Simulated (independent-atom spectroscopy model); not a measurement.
# X-ray reflectivity of Ta / SiC

Calculated: specular X-ray reflectivity by Parratt recursion with Névot-Croce roughness and Henke factors; no beam divergence or background; θ is the grazing angle of incidence, not 2θ. Photon energy 17479.3 eV; layers from the top.

| layer | density (g/cm³) | thickness (nm) | roughness of its top (nm) |
| --- | --- | --- | --- |
| Ta | 15.27 | 48.4 | 0.16 |
| SiC | 3.21 | substrate | 0.87 |

(θ (°), log₁₀ R): (0.060, -0.02), (0.070, -0.02), (0.080, -0.03), (0.090, -0.03), (0.100, -0.04), (0.110, -0.04), (0.120, -0.05), (0.130, -0.05), (0.140, -0.06), (0.150, -0.07), (0.160, -0.07), (0.170, -0.08), (0.180, -0.09), (0.190, -0.11), (0.200, -0.13), (0.210, -0.16), (0.220, -0.20), (0.230, -0.30), (0.240, -0.48), (0.250, -0.67), (0.260, -0.83), (0.270, -0.96), (0.280, -1.06), (0.290, -1.24), (0.300, -1.21), (0.310, -1.43), (0.320, -1.48), (0.330, -1.44), (0.340, -1.69), (0.350, -1.70), (0.360, -1.63), (0.370, -1.86), (0.380, -1.95), (0.390, -1.80), (0.400, -1.95), (0.410, -2.18), (0.420, -2.02), (0.430, -2.02), (0.440, -2.28), (0.450, -2.30)

The reflectivity stays below one half from 0.23° on. Away from its ends the grid shows 5 minima deeper than 0.02 in log₁₀ R, and log₁₀ R is -2.3 at 0.45°.
